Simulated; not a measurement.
**RaS, relaxed from a CuPt-type start to space group Fm-3m (read at 0.02 Å), explained**

The computed numbers are results of r²SCAN, scalar-relativistic (no spin polarisation) in a plane-wave PAW code at 600 eV, 6×6×6 k-mesh, Gaussian smearing of 0.05 eV. The datasets are the program's generated set soft_2.

This is a trial structure: the heavier alkaline earths' oxides and chalcogenides take the rock-salt structure.

The relaxed structure (symmetry read at 0.01 Å). It takes space group Fm-3m (No. 225, cubic). The conventional cell has a = 6.619 Å, b = 6.619 Å, c = 6.619 Å, α = 90.00°, β = 90.00°, γ = 90.00°. Ra (site symmetry m-3m) has 6 S at 3.31 Å as nearest neighbours. Around S (site symmetry m-3m) lie 6 Ra at 3.31 Å. (Neighbours are counted to 15 % beyond the shortest distance.)

Question: Should it be a metal or an insulator?

Answer: Formal charges Ra²⁺, S²⁻ balance and leave closed shells on every ion, so a band insulator is expected, and the gap is 2.78 eV.

Question: How ionic is it?

Answer: Bader charges against formal ones: Ra +1.50 (+2), S −1.50 (−2). The cations give up 75 % of the formal charge; Bader charges stay under formal ones because the anions' density reaches into the cations' basins.

Question: How stiff is it, in energy terms?

Answer: B0·V0 = 40.9 GPa × 36.30 Å³ = 9.26 eV/atom sets the scale: near the minimum ΔE ≈ ½ B0 V0 x², with x = V/V0 − 1, and a pressure of 0.4 GPa squeezes the volume by about 1 %. At the ends of the curve: x = −4.1 % predicts 7.9 meV/atom and the run gives 8.5; x = +6.9 % predicts 21.8 meV/atom and the run gives 19.3. Compression costs more and expansion less than the parabola says, since the crystal stiffens as it shrinks; B0′ measures that.

Question: Which Debye temperature follows from the elastic moduli?

Answer: K = 41 GPa and G = 23 GPa (Hill). With a density of 5.910 g/cm³ (mean mass 129.0 u, 36.25 Å³/atom), K = 41.1 and G = 22.91 GPa from the unrounded constants, v_l = √((K + 4G/3)/ρ) = 3480 m/s and v_t = √(G/ρ) = 1970 m/s. The mean [(1/v_l³ + 2/v_t³)/3]^(−1/3) is 2190 m/s, and θ_D = (ħ/k_B)(6π²/V)^(1/3) v_m ≈ 200 K, with V the volume an atom.

All results together:

- Volume: 36.25 Å³/atom
- Band gap: 2.78 eV
- Smallest direct gap: 2.78 eV
- Bader charges: Ra 1.50; S -1.50 e
- Formation energy from the elements (0 K, uncorrected): -2.27 eV/atom
- Bulk modulus (Birch–Murnaghan): 41 GPa
- Pressure derivative B0′: 4.5
- Shear modulus (Hill): 23 GPa
- Young's modulus: 58 GPa
- Poisson's ratio: 0.27
- Elastically stable: yes

Kohn–Sham gaps of semilocal functionals lie under measured ones, often by a third or more. Scalar-relativistic only: spin–orbit splittings of the heavy atoms' levels are missing.

Wall-clock times with 2 atoms in the input, where recorded: r2SCAN fixed-volume relaxation (5 runs), 11 to 13 s each; r2SCAN single point, 24 s; r2SCAN elastic-constant run, 59 s. They ran on 2 threads of Arm Neoverse V1. Launch command: `dft run input.yaml --threads 2 --pin off --max-ram 3072MiB --backend cpu --events-out ev --progress --plain --runs-dir out`. Each time covers all that its run computed. The hosts were shared, so the times are rough. The program was a development build.
